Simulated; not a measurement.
CaClF in 6 trial structures

CaClF was placed in 6 structures, taken from a database of computed structures, borrowed from other compounds or built from prototypes, and relaxed with PBEsol and then r2SCAN+rVV10 in a PAW code, symmetry kept. Energies are static, from a final single point; gaps are the least over its mesh and special points. Computed values for non-magnetic cells; some structures come from databases, others from prototypes and may be hypothetical.

```csv
start,ends in,volume (Å³/atom),"energy, r2SCAN+rVV10 (meV/atom)","gap, r2SCAN+rVV10 (eV)",shaken (PBEsol)
LiBC type (No. 194),P6_3/mmc,17.34,982,2.56,falls 837 meV
NaBeAs type (No. 194),P6_3/mmc,17.34,982,2.56,falls 829 meV
PbFCl type,P4/nmm,16.82,0,6.25,returns (6 atoms)
YOF type (No. 166),R-3m,20.10,89,6.19,returns (6 atoms)
database cell P4/nmm (6 atoms),P4/nmm,16.82,0,6.25,returns (6 atoms)
AlClO type (No. 59),Pmmn,22.14,214,5.14,falls 162 meV
```
Energies count from the lowest cell; the last column tells what a randomly displaced small cell does when relaxed without symmetry, which tests only the distortions that fit it.

Of the symmetric cells the lowest is the one started from database cell P4/nmm (6 atoms), which ends in P4/nmm (No. 129), 89 meV an atom below the next (YOF type (No. 166)). With PBEsol some shaken cells land within 15 meV an atom of the lowest symmetric one. Other structures, not tried here, could lie lower.

The start from PbFCl type relaxes into the same structure as database cell P4/nmm (6 atoms). The start from NaBeAs type (No. 194) relaxes into the same structure as LiBC type (No. 194). The falls are PBEsol's, in meV an atom on the shaken cell's own mesh; a cell that falls isn't a minimum, and its place in the table may change once it distorts.

The cells in order of energy (the first three):
- database cell P4/nmm (6 atoms): P4/nmm, 16.82 Å³ an atom. Around Ca lie 4 F at 2.34 Å and 5 Cl at 2.94–3.06 Å; around Cl lie 5 Ca at 2.94–3.06 Å and 4 F at 3.09 Å; around F lie 4 Ca at 2.34 Å and 4 Cl at 3.09 Å.
- YOF type (No. 166): R-3m, 20.10 Å³ an atom. Ca has 4 F at 2.31–2.41 Å and 3 Cl at 2.70 Å; Cl has 3 Ca at 2.70 Å; F has 4 Ca at 2.31–2.41 Å.
- AlClO type (No. 59): Pmmn, 22.14 Å³ an atom. Around Ca lie 4 F at 2.28–2.47 Å and 2 Cl at 2.59 Å; around Cl lie 2 Ca at 2.59 Å; around F lie 4 Ca at 2.28–2.47 Å.

The lowest symmetric cell:
```
Ca Cl F
1.0
     3.85554    0.00000    0.00000
     0.00000    3.85554    0.00000
     0.00000    0.00000    6.79029
Ca Cl F
2 2 2
Cartesian
  0.0000 1.9278 5.4682
  1.9278 0.0000 1.3221
  1.9278 0.0000 4.3805
  0.0000 1.9278 2.4098
  1.9278 1.9278 0.0000
  0.0000 0.0000 0.0000
```

Wall times with 6 atoms in the input: r2SCAN+rVV10 single point (6 runs), 15 to 30 s each; r2SCAN+rVV10 relaxation (6 runs), 28 s to 2.7 min each; PBEsol relaxation (12 runs), 14 s to 6.1 min each. They ran on 2 threads of various Arm Neoverse and Intel Xeon processors. Launch command: `dft run input.yaml --threads 2 --pin off --max-ram 2211MiB --backend cpu --events-out ev --progress --plain --runs-dir out`. This isn't a like-for-like benchmark. The hosts were shared, so the times are rough. The program was a development build.
